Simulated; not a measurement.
Input:

NiSb:
```xyz
2
Lattice="3.2122 0.0000 0.0000 0.0000 3.2122 0.0000 0.0000 0.0000 3.2122" Properties=species:S:1:pos:R:3 pbc="T T T"
Ni     0.0000     0.0000     0.0000
Sb     1.6061     1.6061     1.6061
```

This is the PBEsol-relaxed structure.

Q: All from the unnamed program at the PBEsol level (PAW), unless another level is named. Predict the Young's modulus.

A: 31.3 GPa.

Q: And the elastic constants (relaxed ions, GPa)?

A: C11 = 144, C12 = 113, C44 = 8.2.

Space group Pm-3m (CsCl type). A made-up cell: these elements were put on the sites of a structure type; neither database checked (COD, Materials Project) lists it. COD files the formula under space group No. 194, so this cell is another polymorph or a model. Its standing as an ambient phase is unchecked. The cell was relaxed with PBEsol under the symmetry of its start; of distortions, only those at the zone centre were tested. The workflow began spin-polarised and lost its moments. As this level gives no gap, shear constants depend on the k-mesh and smearing (Fermi–Dirac, 0.1 eV here). Spin–orbit coupling is left out wherever it is not named.

Potentials: the earlier of the program's two PAW sets. The files were generated under PBE; for other functionals the program regenerates the frozen cores, and for LDA and PBEsol the local potential too.
